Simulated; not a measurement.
**ScAl₅ and its competing phases**

These are results of an electronic-structure code, DFT PBE, scalar-relativistic, plane waves, PAW, not measurements. Settings: cutoff 420 eV, Γ-centred meshes spaced at most about 0.3 Å⁻¹, and about 0.25 Å⁻¹ or finer for metals (2π included), Gaussian smearing. No spin polarisation.

The zero of energy is the elements' standard structures at the same level; no fitted shifts are applied.

All energies are static (0 K, no zero-point motion).

The competitors are the elements and 5 reference phases of this chemical system (from databases or known types: Sc2Al, Sc3Al, ScAl, ScAl2, ScAl3), relaxed at the same level; other known phases may be missing.

The candidate was reached from: Sc and Al ordered on hcp sites.

```cif
data_structure
_symmetry_space_group_name_H-M 'P-6m2'
_symmetry_Int_Tables_number 187
_cell_length_a 3.0236
_cell_length_b 3.0236
_cell_length_c 13.6563
_cell_angle_alpha 90.000
_cell_angle_beta 90.000
_cell_angle_gamma 120.000
_cell_volume 108.12
loop_
_atom_site_label
_atom_site_type_symbol
_atom_site_symmetry_multiplicity
_atom_site_Wyckoff_symbol
_atom_site_fract_x
_atom_site_fract_y
_atom_site_fract_z
_atom_site_occupancy
Sc1 Sc 1 a 0.00000 0.00000 0.00000 1
Al1 Al 2 g 0.00000 0.00000 0.66416 1
Al2 Al 2 h 0.33333 0.66667 0.82483 1
Al3 Al 1 d 0.33333 0.66667 0.50000 1
```

Question: Where does it stand against these competitors?

Answer: Not stable. Its formation energy is -0.039 eV/atom. The lowest competing mixture at this composition is this:

| phase | space group | source | share of atoms | ΔE_f (eV/atom) |
| --- | --- | --- | --- | --- |
| Al | - | element | 0.3333 | 0.000 |
| ScAl3 | Pm-3m (No. 221) | Materials Project | 0.6667 | -0.453 |

The mixture lies at -0.302 eV/atom, and the candidate lies 0.26 eV/atom above it. The candidate matches no cell in the subsets of the Crystallography Open Database and the Materials Project at hand. A phase this far over the hull is unlikely to be made.
